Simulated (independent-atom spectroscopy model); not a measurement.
**X-ray reflectivity of SrTiO₃ / Nb₂O₅ / Cr / ZrN / SiO₂**

Calculated: specular X-ray reflectivity by Parratt recursion with Névot-Croce roughness and Henke factors; no beam divergence or background; θ is the grazing angle of incidence, not 2θ. Photon energy 6930.3 eV; layers from the top.

```
 layer  density (g/cm³)  thickness (nm)  roughness of its top (nm)
SrTiO₃             4.83            43.7                       0.94
 Nb₂O₅             4.56            1.91                       0.64
    Cr             6.65            9.72                       0.53
   ZrN             6.31            4.28                       0.54
  SiO₂              2.2       substrate                       0.42
```

```
θ (°)  log₁₀ R
 0.07    -0.01
 0.09    -0.01
 0.11    -0.02
 0.13    -0.02
 0.15    -0.02
 0.17    -0.03
 0.19    -0.03
 0.21    -0.04
 0.23    -0.05
 0.25    -0.05
 0.27    -0.06
 0.29    -0.08
 0.31    -0.10
 0.33    -0.13
 0.35    -0.24
 0.37    -0.58
 0.39    -0.74
 0.41    -1.08
 0.43    -0.82
 0.45    -1.85
 0.47    -1.31
 0.49    -1.28
 0.51    -1.83
 0.53    -1.86
 0.55    -1.98
 0.57    -1.93
 0.59    -1.74
 0.61    -2.08
 0.63    -3.28
 0.65    -2.00
 0.67    -1.85
 0.69    -2.30
 0.71    -3.93
 0.73    -2.34
 0.75    -2.23
 0.77    -2.69
 0.79    -3.25
 0.81    -2.74
 0.83    -2.88
 0.85    -3.48
```

The reflectivity stays below one half from 0.37° on. Away from its ends the grid shows 6 minima deeper than 0.02 in log₁₀ R, and log₁₀ R is -3.5 at 0.85°.
